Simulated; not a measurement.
## From formation energies to a reaction energy: Mg3BeS

All numbers below come from DFT PBE, scalar-relativistic, plane waves, PAW. All cells share a 420 eV cutoff and Γ-centred k meshes spaced at most about 0.3 Å⁻¹ (about 0.25 or finer for metals, 2π included). No spin polarisation.

Energies over the elements count from the elements' standard structures at the same level, with no fitted energy shifts.

Temperature and zero-point effects are left out. The reference form of S is held partly by dispersion forces, which this level lacks.

A trial structure of Mg3BeS (reached from: GaFe3As type (P-6m2); relaxed: space group P-6m2 (No. 187), a = 3.952 Å, c = 7.211 Å) has a formation energy of -0.044 eV/atom. At its composition the lowest mixture among the elements and 8 reference phases computed alike (others may be missing) consists of these:

```
      phase         source  ΔE_f (eV/atom)
 Mg (solid)        element          -0.002
 Be (solid)        element           0.000
MgS (Fm-3m)  textbook type          -1.444
```

The lowest database cell of Mg (-0.002) lies slightly below the reference, hence the non-zero entry.

Q: Write the balanced decomposition and find its energy per atom, per formula unit and per mole of formula units.

A: Balancing Mg, Be and S gives Mg3BeS → 2 Mg + Be + MgS. The left side holds 5 atoms, and the products take 2/5 (Mg), 1/5 (Be) and 2/5 (MgS) of them. The mixture therefore lies at 2/5 × (-0.002) + 1/5 × (0.000) + 2/5 × (-1.444) = -0.578 eV/atom. The reaction energy is -0.578 − (-0.044) = -0.534 eV/atom. Times 5 atoms that is -2.670 eV per Mg3BeS, and times 96.485 it is -258 kJ per mole of Mg3BeS. Decomposition is downhill, so the trial structure is unstable against this mixture.
